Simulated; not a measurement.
**A decomposition energy, worked out: Sc2F3**

The calculation used DFT PBE, scalar-relativistic, plane waves, PAW. All cells share a 420 eV cutoff and Γ-centred k meshes spaced about 0.3 Å⁻¹ or finer (0.25 for metals, 2π included). No spin polarisation.

The zero of energy is the elements' standard structures at the same level (F₂ as a molecule); no fitted shifts are applied.

These are static total energies at zero pressure.

A trial structure of Sc2F3 (reached from: a cell proposed by chemical analogy; relaxed: space group C2/m (No. 12), a = 12.232 Å, b = 3.296 Å, c = 8.083 Å, β = 116.5°) has a formation energy of -3.114 eV/atom. At its composition the lowest mixture among the elements and 1 reference phase computed alike (others may be missing) consists of these:

```json
{"phase": "Sc (solid)", "source": "element", "ΔE_f (eV/atom)": "0.000"}
{"phase": "ScF3 (Pm-3m)", "source": "Materials Project", "ΔE_f (eV/atom)": "-3.968"}
```

Question: Write the balanced decomposition and find its energy per atom, per formula unit and per mole of formula units.

Answer: Balancing Sc and F gives Sc2F3 → Sc + ScF3. The left side holds 5 atoms, and the products take 1/5 (Sc) and 4/5 (ScF3) of them. The mixture therefore lies at 1/5 × (0.000) + 4/5 × (-3.968) = -3.174 eV/atom. The reaction energy is -3.174 − (-3.114) = -0.060 eV/atom. Times 5 atoms that is -0.300 eV per Sc2F3, and times 96.485 it is -29 kJ per mole of Sc2F3. Decomposition is downhill, so the trial structure is unstable against this mixture.
